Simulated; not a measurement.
Consider the following.

Sr₂ZrTiO₆:
```cif
data_O6Sr2TiZr
_chemical_formula_sum 'Sr2 O6 Ti1 Zr1'
_space_group_name_H-M_alt 'P4/mmm'
_space_group_IT_number 123
_space_group_name_Hall '-P 4 2'
_cell_length_a 4.03105
_cell_length_b 4.03105
_cell_length_c 7.99493
_cell_angle_alpha 90.000
_cell_angle_beta 90.000
_cell_angle_gamma 90.000
loop_
_atom_site_label
_atom_site_type_symbol
_atom_site_symmetry_multiplicity
_atom_site_Wyckoff_symbol
_atom_site_fract_x
_atom_site_fract_y
_atom_site_fract_z
_atom_site_occupancy
Sr1 Sr 2 g 0.00000 0.00000 0.23582 1
O1 O 2 h 0.50000 0.50000 0.23828 1
Ti1 Ti 1 c 0.50000 0.50000 0.00000 1
O2 O 2 f 0.00000 0.50000 0.00000 1
Zr1 Zr 1 d 0.50000 0.50000 0.50000 1
O3 O 2 e 0.00000 0.50000 0.50000 1
```

This is the PBEsol-relaxed structure.

**Question.** All from PBEsol (plane waves, PAW), unless another level is named. Estimate the Hill bulk and shear moduli.

**Answer.** 171 and 103 GPa.

**Question.** Give the highest zone-centre frequency (without LO–TO term).

**Answer.** 774 cm⁻¹.

The start of the workflow was typed in or built on a structure type; neither database checked (COD, Materials Project) lists it. Its standing as an ambient phase is unchecked. The cell was relaxed with PBEsol under the symmetry of its start. At this level the phase is dynamically unstable (imaginary phonons). The workflow began spin-polarised and lost its moments.

Potentials: the earlier of the program's two PAW sets. The files were generated under PBE; for other functionals the program regenerates the frozen cores, and for LDA and PBEsol the local potential too.
